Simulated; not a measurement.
**Structure map: energy, volume and gap of polymorphs**

Relaxing one composition in several structure types shows which are competitive, which pressure would favour, and how volume and gap change with structure.

The reference row is BBi, zinc blende. The reference is the lowest phase computed, which need not be the stable form in nature.

Data:

Where the numbers come from: energy: PBE, total energy at 0 K with the change to a 700 eV cutoff added (comparable within one formula alone); volume per atom: PBE, relaxed cell; gap: PBE; bulk modulus: PBE, equation-of-state fit.

Definitions used: ΔE = E − E_ref; ΔV = V − V_ref; temperature scale ΔE/k_B = 11.605 K/meV × ΔE.

| crystal | E (eV/atom) | V (Å³/atom) | gap (eV) | B₀ (GPa) | ΔE (meV/atom) | ΔV (Å³/atom) | ΔE/k_B (K) |
|---|---|---|---|---|---|---|---|
| BBi, NiAs type | −6274.972 | 18.88 | 0.00 | 73.1 | 467.0 | −2.16 | 5400 |
| BBi, litharge type, P4/nmm | −6274.758 | 20.21 | 0.00 | 46.6 | 681.0 | −0.83 | 7900 |
| BBi, zinc blende, reference | −6275.439 | 21.04 | 0.16 | 72.7 | 0.0 | 0.00 | 0 |
| BBi, cinnabar type, P6₂22 | −6275.150 | 19.63 | 0.00 | 73.4 | 289.0 | −1.41 | 3400 |
| BBi, rock salt | −6275.037 | 18.37 | 0.00 | 81.7 | 402.0 | −2.67 | 4700 |
| BBi, wurtzite | −6275.431 | 20.98 | 0.00 | 72.9 | 8.0 | −0.06 | 93 |

Started from generated or typed cells, with no claim that the phase is known: BBi, NiAs type; BBi, litharge type, P4/nmm; BBi, zinc blende; BBi, cinnabar type, P6₂22; BBi, rock salt; BBi, wurtzite. The cell called cinnabar type has the higher, hexagonal symmetry P6₂22, not the trigonal one of cinnabar itself. No gap (0.00) means none at this level, which can close a small real gap. Spin–orbit coupling is left out unless named; in separate runs it moves the gap by BBi, zinc blende −0.21 eV (r²SCAN).

Worked example:

The steps for BBi, rock salt:

ΔE = 1000 × (−6275.037 − (−6275.439)) = 402.0 meV/atom; ΔV = 18.37 − 21.04 = −2.67 Å³/atom; ΔE/k_B: 11.605 × 402.0 = 4700 K.

Result:

Ranking by ΔE, lowest first: BBi, zinc blende (0.0 ± 5.0), BBi, wurtzite (8.0 ± 5.0), BBi, cinnabar type, P6₂22 (289.0 ± 5.0), BBi, rock salt (402.0 ± 5.0), BBi, NiAs type (467.0 ± 5.0), BBi, litharge type, P4/nmm (681.0 ± 5.0). The ± follows from allowances picked for this note (energy 0.004 eV/atom, 3 meV/atom on the figure itself), carried to first order and added in quadrature, each row's own inputs moving alone; ≈ joins neighbours closer than their two ± added in quadrature.

Clearly denser than the reference, so favoured by pressure (wurtzite is left out, as its ΔV is too small for a sound crossing pressure); with fixed volumes the enthalpies cross at P ≈ 0.1602 ΔE/|ΔV|: BBi, rock salt 0.1602 × 402.0/2.67 = 24 GPa, BBi, cinnabar type, P6₂22 0.1602 × 289.0/1.41 = 33 GPa, BBi, NiAs type 0.1602 × 467.0/2.16 = 35 GPa, BBi, litharge type, P4/nmm 0.1602 × 681.0/0.83 = 130 GPa. Each is against the reference alone, so another phase may come first, and differences in compressibility move them.

Caveats:

Vibrational free energy is left out, and phases that were not computed could lie lower. Rows are a sample of the computed phases of this formula. Limits of the draw: a spread of over 30 meV/atom, none over 0.9 eV/atom above the reference, within 8 meV/atom of the lowest or within 3 meV/atom of a neighbour. As a rule kept out of such tables: 4f compounds, open-shell compounds run without a Hubbard term, cells found unstable in the tests at hand, cells close to a higher symmetry, and runs set to a pressure or over 12 % in volume from the crystal's fullest run.
